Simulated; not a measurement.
A run. Input:

Input:
```yaml
crystal:
  lattice:
    - [4.3078586839, 0.0, 0.0]
    - [-2.1539293419, 3.7307150562, 0.0]
    - [0.0, 0.0, 41.0]
  periodic: [true, true, false]
  atoms:
    - { symbol: Te, position: [0.0, 0.0, 0.5] }
    - { symbol: Bi, position: [0.6666666667, 0.3333333333, 0.450816394] }
    - { symbol: Te, position: [0.6666666667, 0.3333333333, 0.5909265991] }
    - { symbol: Bi, position: [0.3333333333, 0.6666666667, 0.549183606] }
    - { symbol: Te, position: [0.3333333333, 0.6666666667, 0.4090734009] }
kpoints:
  mp_grid: { grid: [12, 12, 1] }
basis: { xc_grid: 2 }
hamiltonian:
  xc: lda
  pseudopotentials: { kind: paw }
scf:
  occupations: { method: gaussian, width: 0.01 }
relax:
  f_tol: 0.002
  max_steps: 80
  cell: { stress_2d_tol: 0.01 }
output:
  eigenvalues: true
```

Output (shortened):

```
Pseudopotential: Te, paw, valence charge 16
Pseudopotential: Bi, paw, valence charge 15
Functional definition: SPW92
Crystal: 5 atoms, lattice volume = 658.927 Å³
Basis set: ecut = 420 eV, 12791 PW (Γ), exchange–correlation on 60×60×576 points (8 copies of the dense FFT grid, shifted against one another)
Bands: 47, of which v1, the nominal top of the filled ones, is band 39 counted from 1 (38 counted from 0)
Symmetry: 12 space group operations
Space group: P-3m1 (ITA 164), of the structure as read, at distance tolerance 8.7e-5 Å
k-points: 19 of 144
SCF iter   1: F=—  HF=-44654.098067 eV  |F-HF|=—  |Δ(HF+E_count)|=         —  Δρ=2.18e-3  dr2=6.57e-2  ethr=1.77e-3  ⟨swp⟩=18.7  Hψ=5922  notcnv=0
preconditioner: auto → Resta (q_TF=auto, 1.912 Å⁻¹)
SCF iter   2: F=—  HF=-44654.106613 eV  |F-HF|=—  |Δ(HF+E_count)|=   8.55e-3  Δρ=1.76e-3  dr2=1.80e-1  ethr=8.42e-5  ⟨swp⟩=5.4  Hψ=2399  notcnv=0  defer=27
SCF iter   3: F=—  HF=-44654.090392 eV  |F-HF|=—  |Δ(HF+E_count)|=   1.62e-2  Δρ=8.46e-4  dr2=1.73e-2  ethr=8.42e-5  ⟨swp⟩=4.4  Hψ=1382  notcnv=0  defer=27
SCF iter   4: F=—  HF=-44654.089145 eV  |F-HF|=—  |Δ(HF+E_count)|=   1.25e-3  Δρ=2.69e-4  dr2=7.88e-4  ethr=2.21e-5  ⟨swp⟩=3.2  Hψ=1271  notcnv=0  defer=27
SCF iter   5: F=—  HF=-44654.089125 eV  |F-HF|=—  |Δ(HF+E_count)|=   1.98e-5  Δρ=5.65e-5  dr2=2.51e-5  ethr=1.01e-6  ⟨swp⟩=2.4  Hψ=1442  notcnv=0  defer=27
SCF iter   6: F=—  HF=-44654.088966 eV  |F-HF|=—  |Δ(HF+E_count)|=   1.60e-4  Δρ=1.60e-5  dr2=3.14e-6  ethr=3.22e-8  ⟨swp⟩=3.1  Hψ=1799  notcnv=0  defer=27
SCF iter   7: F=—  HF=-44654.088966 eV  |F-HF|=—  |Δ(HF+E_count)|=   3.60e-7  Δρ=4.38e-6  dr2=2.25e-7  ethr=4.02e-9  ⟨swp⟩=2.9  Hψ=1709  notcnv=0  defer=27
SCF iter   8: F=-44654.088966 eV  HF=-44654.088966 eV  |F-HF|=8.48e-9  |Δ(HF+E_count)|=   1.19e-7  Δρ=1.14e-6  dr2=1.98e-8  ethr=1.28e-10  ⟨swp⟩=19.6  Hψ=4823  notcnv=0
SCF 1 converged in 8 iterations: F = -44654.088966 eV  dr2 = 1.98e-8
relax step   1: F+E_penalty+E_count = -44654.08896563 eV  Δ(F+E_penalty+E_count) = +0.000e0 eV  max|allowed force component| = 3.007e-2 eV/Å  Δτ_max = 0.0000 Å  P = +0.055 N/m  Ω = 658.927 Å³  fix = [c, alpha, beta]  reactions: c +0.000 N/m  (8 SCF iters, dr2 …
Crystal: 5 atoms, lattice volume = 659.845 Å³
Basis set: ecut = 420 eV, 12815 PW (Γ), exchange–correlation on 60×60×576 points (8 copies of the dense FFT grid, shifted against one another)
iter 1 solved again at ethr=9.07e-7 eV; its pass at ethr=3.10e-3 eV (dr2=7.08e-4 eV) is discarded
SCF iter   1: F=—  HF=-44654.089195 eV  |F-HF|=—  |Δ(HF+E_count)|=         —  Δρ=9.61e-5  dr2=6.90e-4  ethr=9.07e-7  ⟨swp⟩=4.8  Hψ=5217  notcnv=0
preconditioner: auto → Resta (q_TF=auto, 1.911 Å⁻¹)
SCF iter   2: F=—  HF=-44654.089308 eV  |F-HF|=—  |Δ(HF+E_count)|=   1.13e-4  Δρ=1.67e-4  dr2=1.98e-3  ethr=8.84e-7  ⟨swp⟩=3.6  Hψ=1604  notcnv=0  recentre
SCF iter   3: F=—  HF=-44654.089114 eV  |F-HF|=—  |Δ(HF+E_count)|=   1.94e-4  Δρ=4.03e-5  dr2=2.63e-5  ethr=8.84e-7  ⟨swp⟩=3.1  Hψ=1408  notcnv=0
SCF iter   4: F=—  HF=-44654.088948 eV  |F-HF|=—  |Δ(HF+E_count)|=   1.66e-4  Δρ=1.47e-5  dr2=1.67e-6  ethr=3.37e-8  ⟨swp⟩=3.0  Hψ=1495  notcnv=0
SCF iter   5: F=—  HF=-44654.088948 eV  |F-HF|=—  |Δ(HF+E_count)|=   8.09e-8  Δρ=3.94e-6  dr2=1.03e-7  ethr=2.14e-9  ⟨swp⟩=3.2  Hψ=1690  notcnv=0
SCF iter   6: F=—  HF=-44654.088948 eV  |F-HF|=—  |Δ(HF+E_count)|=   7.91e-8  Δρ=3.85e-6  dr2=1.60e-7  ethr=7.24e-11  ⟨swp⟩=11.1  Hψ=5022  notcnv=0
SCF iter   7: F=-44654.088948 eV  HF=-44654.088948 eV  |F-HF|=1.16e-8  |Δ(HF+E_count)|=   8.58e-8  Δρ=1.03e-6  dr2=1.06e-8  ethr=7.24e-11  ⟨swp⟩=4.1  Hψ=3571  notcnv=0
SCF 2 converged in 7 iterations: F = -44654.088948 eV  dr2 = 1.06e-8
relax step   2: F+E_penalty+E_count = -44654.08894798 eV  Δ(F+E_penalty+E_count) = +1.766e-5 eV  max|allowed force component| = 3.283e-2 eV/Å  Δτ_max = 0.0065 Å  P = +0.016 N/m  Ω = 659.845 Å³  energy of the carried Pulay correction = -4.667e-5 eV  fix = [c, …
Crystal: 5 atoms, lattice volume = 659.823 Å³
iter 1 solved again at ethr=2.58e-7 eV; its pass at ethr=3.10e-3 eV (dr2=2.02e-4 eV) is discarded
SCF iter   1: F=—  HF=-44654.089247 eV  |F-HF|=—  |Δ(HF+E_count)|=         —  Δρ=5.66e-5  dr2=1.98e-4  ethr=2.58e-7  ⟨swp⟩=3.1  Hψ=4431  notcnv=0
preconditioner: auto → Resta (q_TF=auto, 1.911 Å⁻¹)
SCF iter   2: F=—  HF=-44654.089272 eV  |F-HF|=—  |Δ(HF+E_count)|=   2.51e-5  Δρ=9.10e-5  dr2=5.57e-4  ethr=2.54e-7  ⟨swp⟩=3.2  Hψ=1591  notcnv=0  recentre
SCF iter   3: F=—  HF=-44654.089219 eV  |F-HF|=—  |Δ(HF+E_count)|=   5.34e-5  Δρ=2.60e-5  dr2=7.35e-6  ethr=2.54e-7  ⟨swp⟩=2.2  Hψ=1066  notcnv=0
SCF iter   4: F=—  HF=-44654.089066 eV  |F-HF|=—  |Δ(HF+E_count)|=   1.53e-4  Δρ=9.42e-6  dr2=4.94e-7  ethr=9.42e-9  ⟨swp⟩=3.0  Hψ=1337  notcnv=0
SCF iter   5: F=-44654.089066 eV  HF=-44654.089066 eV  |F-HF|=2.84e-10  |Δ(HF+E_count)|=   3.46e-8  Δρ=2.05e-6  dr2=1.95e-8  ethr=8.64e-11  ⟨swp⟩=10.9  Hψ=4926  notcnv=0
SCF 3 converged in 5 iterations: F = -44654.089066 eV  dr2 = 1.95e-8
relax step   3: F+E_penalty+E_count = -44654.08906591 eV  Δ(F+E_penalty+E_count) = -1.179e-4 eV  max|allowed force component| = 1.915e-3 eV/Å  Δτ_max = 0.0041 Å  P = +0.015 N/m  Ω = 659.823 Å³  energy of the carried Pulay correction = -4.552e-5 eV  fix = [c, …
Crystal: 5 atoms, lattice volume = 659.931 Å³
iter 1 solved again at ethr=4.67e-10 eV; its pass at ethr=3.10e-3 eV (dr2=3.65e-7 eV) is discarded
SCF iter   1: F=—  HF=-44654.089062 eV  |F-HF|=—  |Δ(HF+E_count)|=         —  Δρ=3.16e-6  dr2=2.71e-7  ethr=4.67e-10  ⟨swp⟩=4.8  Hψ=5416  notcnv=0
preconditioner: auto → Resta (q_TF=auto, 1.911 Å⁻¹)
SCF iter   2: F=—  HF=-44654.089062 eV  |F-HF|=—  |Δ(HF+E_count)|=   4.58e-8  Δρ=3.57e-6  dr2=7.51e-7  ethr=3.47e-10  ⟨swp⟩=3.4  Hψ=1485  notcnv=0  recentre
SCF iter   3: F=—  HF=-44654.089062 eV  |F-HF|=—  |Δ(HF+E_count)|=   7.30e-8  Δρ=1.58e-6  dr2=2.52e-8  ethr=3.47e-10  ⟨swp⟩=2.0  Hψ=988  notcnv=0
SCF iter   4: F=—  HF=-44654.089062 eV  |F-HF|=—  |Δ(HF+E_count)|=  5.09e-10  Δρ=2.66e-7  dr2=5.91e-10  ethr=3.23e-11  ⟨swp⟩=2.4  Hψ=1201  notcnv=0
SCF iter   5: F=-44654.089062 eV  HF=-44654.089062 eV  |F-HF|=6.55e-11  |Δ(HF+E_count)|=  4.37e-11  Δρ=1.02e-7  dr2=5.10e-11  ethr=1.00e-12  ⟨swp⟩=8.3  Hψ=4658  notcnv=0
SCF 4 converged in 5 iterations: F = -44654.089062 eV  dr2 = 5.10e-11
relax step   4: F+E_penalty+E_count = -44654.08906218 eV  Δ(F+E_penalty+E_count) = +3.729e-6 eV  max|allowed force component| = 1.474e-4 eV/Å  Δτ_max = 0.0001 Å  P = +0.004 N/m  Ω = 659.931 Å³  energy of the carried Pulay correction = -5.101e-5 eV  fix = [c, …
Crystal: 5 atoms, lattice volume = 659.931 Å³
iter 1 solved again at ethr=1.28e-6 eV; its pass at ethr=3.10e-3 eV (dr2=9.95e-4 eV) is discarded
SCF iter   1: F=—  HF=-44654.088908 eV  |F-HF|=—  |Δ(HF+E_count)|=         —  Δρ=1.49e-5  dr2=4.59e-8  ethr=1.28e-6  ⟨swp⟩=6.9  Hψ=9301  notcnv=0
preconditioner: auto → Resta (q_TF=auto, 1.911 Å⁻¹)
SCF iter   2: F=—  HF=-44654.088970 eV  |F-HF|=—  |Δ(HF+E_count)|=   6.12e-5  Δρ=7.47e-6  dr2=1.75e-8  ethr=5.88e-11  ⟨swp⟩=6.1  Hψ=3379  notcnv=0
SCF iter   3: F=—  HF=-44654.089059 eV  |F-HF|=—  |Δ(HF+E_count)|=   8.93e-5  Δρ=3.51e-6  dr2=2.66e-9  ethr=2.25e-11  ⟨swp⟩=4.0  Hψ=1719  notcnv=0
SCF iter   4: F=—  HF=-44654.089107 eV  |F-HF|=—  |Δ(HF+E_count)|=   4.77e-5  Δρ=5.86e-7  dr2=4.44e-9  ethr=3.41e-12  ⟨swp⟩=4.5  Hψ=1959  notcnv=0
SCF iter   5: F=—  HF=-44654.089109 eV  |F-HF|=—  |Δ(HF+E_count)|=   2.40e-6  Δρ=3.21e-7  dr2=1.36e-9  ethr=3.41e-12  ⟨swp⟩=2.3  Hψ=1091  notcnv=0
SCF iter   6: F=—  HF=-44654.089110 eV  |F-HF|=—  |Δ(HF+E_count)|=   1.41e-6  Δρ=1.09e-7  dr2=1.19e-10  ethr=1.75e-12  ⟨swp⟩=2.8  Hψ=1182  notcnv=0
SCF iter   7: F=—  HF=-44654.089111 eV  |F-HF|=—  |Δ(HF+E_count)|=   3.91e-7  Δρ=2.00e-8  dr2=6.50e-12  ethr=1.52e-13 (applied; sched 1.00e-12)  ⟨swp⟩=3.2  Hψ=1446  notcnv=0
SCF iter   8: F=-44654.089111 eV  HF=-44654.089111 eV  |F-HF|=3.09e-9  |Δ(HF+E_count)|=   3.25e-8  Δρ=7.52e-9  dr2=5.32e-13  ethr=1.00e-12  ⟨swp⟩=7.0  Hψ=5656  notcnv=0
SCF 5 converged in 8 iterations: F = -44654.089111 eV  dr2 = 5.32e-13
relax step   5: F+E_penalty+E_count = -44654.08911084 eV  Δ(F+E_penalty+E_count) = -4.866e-5 eV  max|allowed force component| = 1.440e-4 eV/Å  Δτ_max = 0.0000 Å  P = +0.004 N/m  Ω = 659.931 Å³  fix = [c, alpha, beta]  reactions: c +0.000 N/m  stress off …
basis re-selected at this cell: Δ(F+E_penalty+E_count) = -4.866e-5 eV, ΔP = +0.000 N/m vs the last step
the relaxation is at rest under the 12 symmetry operations that the run kept from its start: a minimum is not shown …
SCF converged after 8 iterations
Free energy (F): -44654.089111 eV
Harris-Foulkes:  -44654.089111 eV  (|F-HF|=3.09e-9)
Internal energy: -44654.089111 eV  (E = F + TS)
E sigma→0 (E₀):  -44654.089111 eV
Fermi energy:    -5.097027 eV
--- Per-component energies (eV) ---
  E_band       = -2102.135913
  E_kinetic    = 1151.475539
  E_local      = -249469.288705  (includes V_loc(G=0)·N_el)
  E_nonlocal   = 216.117192
  E_hartree    = 124165.396851
  E_xc         = -674.031735
  E_vxc        = -605.525223  (∫ρ·V_xc dr)
  E_paw        = -34235.227588  (= ΣΔE_a)
  E_vpaw       = -1725.706841  (= ΣTr[D̂ρ^β])
  E_aug_tail   = -0.001638  (compensation charges beyond the density's cutoff)
  E_ewald      = 114189.444761
  E_core_change = 2.026214  (= ΣΔE_core)
  E_smearing   =  0.000000  (= −TS)
  E_closure    =  0.000000  (closes the sum)
  Σ components = -44654.089111   (vs F -44654.089111, Δ=0.00e0)
  [band-id]    e_kinetic+e_local+e_nonlocal+2·e_hartree+e_vxc+e_vpaw+e_augmentation_tail = -2102.135975   (vs E_band -2102.135913, Δ=-6.20e-5)
--- Forces (eV/Å), atoms counted from 1 ---
  atom   1  Te     0.00000000     0.00000000     0.00000000
  atom   2  Bi     0.00000000     0.00000000     0.00011134
  atom   3  Te     0.00000000     0.00000000     0.00014395
  atom   4  Bi     0.00000000     0.00000000    -0.00011134
  atom   5  Te     0.00000000     0.00000000    -0.00014395
  max |Σ_I F_I| component: 6.94e-18 eV/Å
--- 2D stress c σ (N/m, compression-positive) ---
        0.004358       0.000000       0.000000
        0.000000       0.004358       0.000000
        0.000000       0.000000       0.000000
  P = ½ c Tr σ = 0.0044 N/m
--- Band table (eV; the first three rows and the last of 19) ---
  k-point 0: bands = ["-41.5299", "-41.5299", "-41.5299", "-41.5299", "-41.5123", "-41.5123", "-41.5123", "-41.5123", "-41.5035", "-41.5035", "-41.4514", "-41.4458", "-41.4458", "-41.4107", "-41.4107", "-28.1126", "-28.1126", "-28.1103", "-28.1103", …
  k-point 1: bands = ["-41.5299", "-41.5299", "-41.5298", "-41.5298", "-41.5124", "-41.5124", "-41.5123", "-41.5123", "-41.5035", "-41.5035", "-41.4513", "-41.4458", "-41.4458", "-41.4107", "-41.4107", "-28.1134", "-28.1118", "-28.1111", "-28.1095", …
  k-point 2: bands = ["-41.5299", "-41.5299", "-41.5296", "-41.5296", "-41.5124", "-41.5124", "-41.5123", "-41.5123", "-41.5033", "-41.5033", "-41.4512", "-41.4459", "-41.4458", "-41.4107", "-41.4104", "-28.1160", "-28.1133", "-28.1098", "-28.1075", …
  k-point 18: bands = ["-41.5292", "-41.5292", "-41.5290", "-41.5290", "-41.5126", "-41.5126", "-41.5126", "-41.5126", "-41.5027", "-41.5027", "-41.4505", "-41.4462", "-41.4462", "-41.4098", "-41.4098", "-28.1178", "-28.1178", "-28.1150", "-28.1090", …
--- Relaxed structure (4 steps of the walk, 4 accepted, 1 SCFs on fresh bases) ---
  F+E_penalty+E_count = -44654.08911084 eV   max|allowed force component| = 1.440e-4 eV/Å   (the final SCF, on the basis selected at the relaxed cell)
  cell:  # Å, volume = 659.9307 Å³
    - [4.311137928129466, -2.888938248899018e-11, 8.088622333039055e-84]
    - [-2.1555689640397135, 3.7335549649931736, 2.6266814804018326e-84]
    - [7.698337851583945e-83, 7.331321057832591e-83, 41.0]
  atoms:
    - { symbol: Te, position: [0.0, 0.0, 0.5] }
    - { symbol: Bi, position: [0.6666666666666667, 0.3333333333333334, 0.4507605084315208] }
    - { symbol: Te, position: [0.6666666666666667, 0.3333333333333334, 0.5908736814619878] }
    - { symbol: Bi, position: [0.3333333333333333, 0.6666666666666666, 0.5492394915684793] }
    - { symbol: Te, position: [0.3333333333333333, 0.6666666666666666, 0.40912631853801223] }
```

Cost: roughly 3 core-minutes on shared cores.

A layer that has been made, often on a substrate. The LDA relaxation kept the symmetry of its start; whether a distortion lowers the energy is not shown. Scalar-relativistic: spin–orbit coupling is off unless named, which matters more the heavier the elements.

Potentials: the later of the program's two PAW sets.

The program is a plane-wave DFT code.
